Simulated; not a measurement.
**PaTl (NaTl-type structure)**

Computed with an electronic-structure code (plane waves, PAW, 420 eV cutoff): PBEsol, scalar-relativistic, collinear spin, Γ-centred 8×8×8 mesh, 0.05 eV Gaussian smearing; PAW files: the program's generated set soft_2.

```cif
data_structure
_symmetry_space_group_name_H-M 'P 1'
_symmetry_Int_Tables_number 1
_cell_length_a 5.2322
_cell_length_b 5.2322
_cell_length_c 5.2322
_cell_angle_alpha 60.000
_cell_angle_beta 60.000
_cell_angle_gamma 60.000
_cell_volume 101.29
loop_
_atom_site_label
_atom_site_type_symbol
_atom_site_fract_x
_atom_site_fract_y
_atom_site_fract_z
_atom_site_occupancy
Pa1 Pa 0.75000 0.75000 0.75000 1
Pa2 Pa 0.50000 0.50000 0.50000 1
Tl1 Tl 0.00000 0.00000 0.00000 1
Tl2 Tl 0.25000 0.25000 0.25000 1
```

The start was a prototype's sites filled with these elements, not a measured cell.

Magnetic state: ferromagnetic, site spin moments Pa 0.34 μB.

Q: Which orbitals carry the states at the Fermi level, and how many states are there?

A: Within 0.1 eV of it: Pa 5f 65 %, Pa 6d 25 % (shares among the projected shells; no valence p shell of Pa is among them). The density of states at the Fermi level is about 11 states/eV per cell, averaged over 0.3 eV.

Density of states (tetrahedra, averaged over 0.4 eV; states/eV per cell of 4 atoms; energy in eV from the Fermi level; projections on Löwdin-orthogonalised atomic orbitals, summed over sites):

```csv
E,total,Pa 5f up,Pa 5f down,Pa 6d up,Pa 6d down,Tl 6p
-7.65,1.5,0.0,0.0,0.1,0.1,0.2
-7.25,1.6,0.0,0.0,0.2,0.2,0.2
-6.85,0.5,0.0,0.0,0.1,0.1,0.1
-6.45,1.8,0.0,0.0,0.3,0.2,0.3
-6.05,1.3,0.0,0.0,0.2,0.2,0.2
-5.65,0.7,0.0,0.0,0.1,0.1,0.1
-5.25,0.4,0.0,0.0,0.1,0.1,0.1
-4.85,0.3,0.0,0.0,0.0,0.0,0.0
-4.45,0.2,0.0,0.0,0.0,0.0,0.0
-4.05,0.1,0.0,0.0,0.0,0.0,0.0
-3.65,0.0,0.0,0.0,0.0,0.0,0.0
-3.25,1.3,0.0,0.0,0.2,0.1,0.5
-2.85,3.7,0.1,0.1,0.9,0.8,1.3
-2.45,3.3,0.1,0.1,0.7,0.8,1.3
-2.05,1.6,0.1,0.1,0.3,0.3,0.6
-1.65,0.7,0.1,0.0,0.2,0.1,0.2
-1.25,1.9,0.2,0.1,0.4,0.4,0.3
-0.85,4.3,0.6,0.4,1.3,0.9,0.5
-0.45,7.4,1.5,1.1,1.8,1.8,0.6
-0.05,10.3,3.9,2.5,1.3,1.5,0.5
0.35,14.7,6.2,5.6,0.8,1.0,0.6
0.75,13.0,5.2,5.4,0.6,0.7,0.7
1.15,17.5,7.0,8.0,0.8,0.7,0.6
1.55,13.4,5.2,4.8,1.3,1.4,0.3
1.95,7.4,2.0,3.1,0.6,0.5,0.5
2.35,4.5,0.8,1.1,0.8,0.7,0.3
2.75,3.9,0.6,0.7,0.8,0.9,0.6
```

 Scalar-relativistic only: spin–orbit splittings of the heavy atoms' levels are missing. The run wasn't fully tested for a lower electronic state. Site moments are of spin, integrated over atomic spheres. No antiparallel order was tried.

The run behind this (4 atoms in its input, 2 SCF iterations) took 16 s of wall time on 4 threads (processor not recorded). The program was a development build.
